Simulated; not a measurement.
SnO₂:
```
SnO2
1.0
    4.76850     0.00000     0.00000
    0.00000     4.76850     0.00000
    0.00000     0.00000     3.21143
Sn O
2 4
Direct
  0.50000   0.50000   0.50000
  0.00000   0.00000   0.00000
  0.19371   0.80629   0.50000
  0.80629   0.19371   0.50000
  0.69371   0.69371   0.00000
  0.30629   0.30629   0.00000
```

This is the PBEsol-relaxed structure.

Q: All from PBEsol in a plane-wave PAW code, unless another level is named. Estimate the HSE06 gap on the PBEsol cell.

A: 2.76 eV.

Q: Give the electron effective mass with spin–orbit coupling.

A: 0.17, 0.19, 0.19 mₑ (principal values).

Q: Give the hole effective mass.

A: 1.3, 1.3, 1.7 mₑ (principal values).

Q: Predict the weight of the conduction-edge state by species (Voronoi cells).

A: O 53 %, Sn 47 %.

Space group P4_2/mnm (rutile). Symmetry was held in the PBEsol relaxation. Spin–orbit coupling is left out wherever it is not named.

Potentials: the earlier of the program's two PAW sets. The files were generated under PBE; for other functionals the program regenerates the frozen cores, and for LDA and PBEsol the local potential too.
